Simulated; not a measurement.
In5CuTe8 in space group C2 (No. 5; Pearson symbol mS28), plane-wave PAW PBE, all energies at zero smearing, with the estimated change up to a 700 eV cutoff added, with one set of potentials and settings (totals compare only within such a set). Cell of 14 atoms (5 In, 1 Cu, 8 Te): -90458.465 eV.

```json
[
 {"element": "In", "reference phase": "I4/mmm, 1 atoms in the cell", "E (eV/atom)": "-5597.8481"},
 {"element": "Cu", "reference phase": "Fm-3m, 1 atoms in the cell", "E (eV/atom)": "-6625.1757"},
 {"element": "Te", "reference phase": "P3_221, 3 atoms in the cell", "E (eV/atom)": "-6979.9590"}
]
```

Formation energy per atom, worked out: (-90458.465 − 5×(-5597.8481) − 1×(-6625.1757) − 8×(-6979.9590))/14 = -0.313 eV/atom (-30 kJ per mol of atoms), at 0 K, without zero-point energy or fitted corrections.

The workflow started from a Materials Project entry (that database holds measured and hypothetical structures alike); the Crystallography Open Database copy checked does not list it. Whether it is the stable phase at ambient conditions was not checked. The PBE relaxation kept the symmetry of its start; its stability against distortions is not shown here. No spin polarisation was allowed. The references are the lowest solids computed at this level, not always the standard phases. Spin–orbit coupling is left out wherever it is not named.

Potentials: the later of the program's two PAW sets.
